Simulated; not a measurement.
Cs2Pt3Se4 in space group Fmmm (No. 69; Cs on 8i, Pt on 8e, Pt on 4a, Se on 16m) at seven volumes, r²SCAN in a plane-wave PAW code, shape and atoms relaxed at each. One row is withheld.

| V (Å³/atom) | P (GPa) |
|---|---|
| 27.227 | 2.48 |
| 28.125 | ? |
| 29.023 | 0.63 |
| 29.920 | 0.00 |
| 30.818 | -0.50 |
| 31.715 | -0.71 |
| 32.613 | -0.81 |

Task: Fit the shown pressures and predict the withheld one.

Result: P = (3/2)B₀(x^(7/2) − x^(5/2))[1 + (3/4)(B′ − 4)(x − 1)] with x = (V₀/V)^(2/3). Least squares on the six rows gives V₀ = 29.894 Å³/atom, B₀ = 16.5 GPa, B′ = 11.03. At V = 28.125, x = 1.0415 and P = 1.39 GPa. The run itself gave 1.44 GPa.

The workflow started from a Materials Project entry (that database holds measured and hypothetical structures alike); the Crystallography Open Database copy checked does not list it. Whether it is the stable phase at ambient conditions was not checked. The cell was relaxed with r²SCAN under the symmetry of its start; whether a distortion lowers the energy is not shown. The run is not spin-polarised. Scalar-relativistic: spin–orbit coupling is off unless named, which matters more the heavier the elements.

Potentials: the later of the program's two PAW sets.
